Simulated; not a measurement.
Consider the following.

SiGeO3:
```yaml
crystal:
  lattice:
    - [3.38944, 0.00000, 0.00000]
    - [0.00000, 3.38944, 0.00000]
    - [0.00000, 0.00000, 4.28360]
  atoms:
    - { symbol: Si, position: [0.50000, 0.50000, 0.60092] }
    - { symbol: Ge, position: [0.00000, 0.00000, 0.14625] }
    - { symbol: O, position: [0.00000, 0.50000, 0.48279] }
    - { symbol: O, position: [0.50000, 0.00000, 0.48279] }
    - { symbol: O, position: [0.50000, 0.50000, 0.97744] }
```

This is the LDA-relaxed structure.

Question: All from LDA in a plane-wave PAW code, unless another level is named. Predict the smallest direct gap on the standard path.

Answer: 2.43 eV.

Question: Next, the electron effective mass?

Answer: 0.32, 0.46, 0.46 mₑ (principal values).

Question: What about the formation energy from the elements (no fitted shifts)?

Answer: -1.99 eV/atom.

Question: Give the hole effective mass.

Answer: 0.25, 0.49, 1.9 mₑ (principal values).

Question: And the valence-band maximum?

Answer: at X.

Question: Next, the conduction-band minimum?

Answer: at Z.

Space group P4mm. The start of the workflow was typed in or built on a structure type; neither database checked (COD, Materials Project) lists it. Its standing as an ambient phase is unchecked. The cell was relaxed with LDA under the symmetry of its start. At this level the phase is dynamically unstable (imaginary phonons). A crystal of weakly bound units computed without a dispersion correction: the cell and the soft elastic constants depend strongly on that. The references are the lowest solids computed at this level, not always the standard phases (solids in place of the gases). Scalar-relativistic: spin–orbit coupling is off unless named, which matters more the heavier the elements.

Potentials: the earlier of the program's two PAW sets. The files were generated under PBE; for other functionals the program regenerates the frozen cores, and for LDA and PBEsol the local potential too.
